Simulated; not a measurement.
A starting guess for TaAg:

```
CELL_PARAMETERS angstrom
      2.88634     0.00000     0.00000
      0.00000     2.88634     0.00000
      0.00000     0.00000     4.00026
ATOMIC_POSITIONS crystal
  Ag 0.00000 0.00000 0.00000
  Ta 0.50000 0.50000 0.50000
```

Task: What pressure does the unnamed program at the r²SCAN level (PAW) find here?

Result: 7.1 GPa.

Task: Cell and atoms are relaxed under the start's symmetry. What changes?

Result: The volume grows by 3.8 % and the energy changes by -53 meV/atom; space group P4/mmm. Structure at the end of this first relaxation, on an 11×11×8 k-mesh:
```
CELL_PARAMETERS angstrom
      2.82456     0.00000     0.00000
      0.00000     2.82456     0.00000
      0.00000     0.00000     4.33724
ATOMIC_POSITIONS crystal
  Ag 0.00000 0.00000 0.00000
  Ta 0.50000 0.50000 0.50000
```

The start of the workflow was typed in or built on a structure type; neither database checked (COD, Materials Project) lists it. The cell was relaxed with r²SCAN under the symmetry of its start; its stability against distortions is not shown here. No spin polarisation was allowed. Its formation energy is positive at this level, so this hypothetical cell is unstable against separation into the elements and could be metastable at best. Scalar-relativistic: spin–orbit coupling is off unless named, which matters more the heavier the elements.

Potentials: the later of the program's two PAW sets.
